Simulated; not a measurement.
AuI:
```
AuI
1.0
    4.60527     0.00000     0.00000
    0.00000     4.60527     0.00000
    0.00000     0.00000    14.74621
Au I
4 4
Direct
  0.75000   0.25000   0.75000
  0.25000   0.25000   0.25000
  0.25000   0.75000   0.75000
  0.75000   0.75000   0.25000
  0.00000   0.50000   0.61088
  0.00000   0.50000   0.11088
  0.50000   0.00000   0.38912
  0.50000   0.00000   0.88912
```

This is the PBE-relaxed structure.

Task: All from PBE in a plane-wave PAW code, unless another level is named. Give the formation energy from the elements (no fitted shifts).

Result: -7.0 kJ/mol-atom.

Task: Predict the band gap.

Result: 2.09 eV (smallest direct gap 2.11 eV).

Task: Give the valence-band maximum.

Result: at Γ.

Space group P4_2/ncm. The first step of the workflow began from a Materials Project structure, measured or hypothetical; the Crystallography Open Database files this formula in space group No. 138, but the cells were not matched. Whether it is the stable phase at ambient conditions was not checked. Symmetry was held in the PBE relaxation; whether a distortion lowers the energy is not shown. The volume lies over 15 % above that of the usual cell of this phase: another minimum, or an error of the functional. A crystal of weakly bound layers computed without a dispersion correction: the cell and the soft elastic constants depend strongly on that. The references are the lowest solids computed at this level, not always the standard phases. Spin–orbit coupling is left out wherever it is not named.

Potentials: the later of the program's two PAW sets.
